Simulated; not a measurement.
With PBE+D3(BJ) in a plane-wave PAW code, GaN in the hexagonal phase (P6_422; Ga on 3d, N on 3c) relaxes to a = 3.137 Å, c = 7.396 Å. Against the elements it lies at -0.17 eV/atom, with no fitted shifts.

It is gapped at this level: 1.38 eV (smallest direct gap 1.40 eV). The valence maximum lies at A and the conduction minimum at Γ. Gap from PBE+D3(BJ) with spin–orbit coupling: 1.38 eV. The electron mass is 0.13 mₑ (isotropic). The hole mass is 0.47, 0.47, 1.1 mₑ (principal values).

The bulk modulus is 190 GPa.

The start of the workflow was typed in or built on a structure type; neither database checked (COD, Materials Project) lists it. It is not the phase usual at ambient conditions (space group No. 186, 216). The cell was relaxed with PBE+D3(BJ) under the symmetry of its start; its stability against distortions is not shown here. The volume moved by -22 % from the start of the relaxation. The references are the lowest solids computed at this level, not always the standard phases (solids in place of the gases). Scalar-relativistic: spin–orbit coupling is off unless named, which matters more the heavier the elements.

Potentials: the later of the program's two PAW sets.
